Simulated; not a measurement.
## Property card for two-dimensional NbGe$_{2}$P$_{4}$

NbGe2P4:
```xyz
7
Lattice="3.6202 0.0000 0.0000 -1.8101 3.1352 0.0000 0.0000 0.0000 46.0000" Properties=species:S:1:pos:R:3 pbc="T T F"
P      0.0000     2.0901    18.1677
Ge     1.8101     1.0451    19.2293
P      1.8101     1.0451    21.5632
Nb     0.0000     0.0000    23.0000
P      1.8101     1.0451    24.4368
Ge     1.8101     1.0451    26.7707
P      0.0000     2.0901    27.8323
```
The layer is periodic in x and y and isolated along z.

Method: plane-wave PAW PBE. Lattice and atoms are relaxed at this level; other levels are named.

**Structure**

```json
{
  "In-plane lattice": "a = 3.620 Å",
  "distance_between_the_outermost_nuclei": "9.66 Å"
}
```

**Electronic structure**

```json
{
 "electronic_character": "metallic",
 "work_function": "5.42 eV",
 "Gap with spin–orbit coupling": "none"
}
```

Space group P-6m2 (MA2Z4 (prismatic core, outer Z over the empty site)-type). The layer was typed in or built on a layer type; whether it exists free-standing was not checked. The PBE relaxation kept the symmetry of its start; its stability against distortions is not shown here. The workflow began spin-polarised and lost its moments. The cell computed holds one magnetic atom, so no antiferromagnetic order was within reach. Scalar-relativistic: spin–orbit coupling is off unless named, which matters more the heavier the elements.

Potentials: the later of the program's two PAW sets.
